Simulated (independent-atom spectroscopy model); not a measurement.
Model calculation of the refractive index n = 1 − δ + i β from Henke atomic scattering factors, independent atoms; the tables cover 30 eV to 30 keV.

The intended calculation: NbN, density 8.47 g/cm³, photon energy 4510.8 eV.

**Question.** This was typed. What does the program do?

```yaml
formula: NbN
density: 0.847   # g/cm3
photon_energy: 4510.8   # eV
```

**Answer.** It runs and returns δ = 7.763e-06, β = 1.091e-06. The density was typed ten times too small, and δ and β scale with it. The sound input gives δ = 7.763e-05 and β = 1.091e-05.
